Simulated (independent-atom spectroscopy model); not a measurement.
# X-ray fluorescence of Na₂ErPCO₇

Material: Na₂ErPCO₇, density 3.584 g/cm³ (from a DFT-relaxed cell). Calculated with the Sherman equation for a thick sample under monochromatic light: primary fluorescence only, ideal detector. Only a fixed set of main lines is modelled (Kα, Kβ; from Sc Lℓ, Lη, Lα, Lβ1-4,6,15, Lγ1-3; from Gd Mα and Mβ, which are rough), and Siegbahn partners within 80 eV are merged at their weighted mean. Lines under 1 keV or 0.3 % are left out.

Conditions: 59.54 keV photons, incidence 45°, take-off 45° from the surface.

| energy (keV) | assignment | relative intensity | depth (μm) |
| --- | --- | --- | --- |
| 6.944 | Er Lα1,2 | 1.6 | 17 |
| 7.811 | Er Lβ1 | 1.2 | 23 |
| 8.189 | Er Lβ2,15 | 0.41 | 26 |
| 48.221 | Er Kα2 | 55.6 | 220 |
| 49.128 | Er Kα1 | 100.0 | 220 |
| 55.480 | Er Kβ3 | 11.6 | 240 |
| 55.674 | Er Kβ1 | 22.5 | 240 |
| 57.150 | Er Kβ2 | 7.9 | 250 |

The depth is the 1/e sampling depth of each line in this geometry.

No peak is listed for Na, P, C, O: its lines are not excited, lie outside the range or fall under the cut.
